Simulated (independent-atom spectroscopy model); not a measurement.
## Ho₄Ga₁₂Ni: ion backscattering

Material: Ho₄Ga₁₂Ni, density 8.493 g/cm³ (from a DFT-relaxed cell). Simulated ion backscattering from a thin film (Rutherford cross sections with L'Ecuyer screening, mean atomic weights, no energy loss or resonances); ideal resolution, and atoms about as light as the ion give no peak.

Input settings:

```yaml
task: "rbs"
elements: ["Ho", "Ga", "Ni"]
counts: [4, 12, 1]
density: 8.493   # g/cm^3
ion: "He"
ion_energy: 1.0   # MeV
scattering_angle: 120   # deg
```

Conditions: 1 MeV ⁴He ions, scattering angle 120°.

| energy (keV) | assignment | relative intensity | kinematic factor | cross section (b/sr) |
| --- | --- | --- | --- | --- |
| 815 | Ni | 4.4 | 0.8147 | 7.12 |
| 842 | Ga | 65.2 | 0.8416 | 8.73 |
| 930 | Ho | 100.0 | 0.9298 | 40.2 |

**Question.** How do the shares of the listed intensity compare with the atomic fractions?

**Answer.** Ho: 59.0 % of the intensity, 23.5 % of the atoms; Ga: 38.4 % of the intensity, 70.6 % of the atoms; Ni: 2.6 % of the intensity, 5.9 % of the atoms. The Rutherford cross section grows roughly as Z².
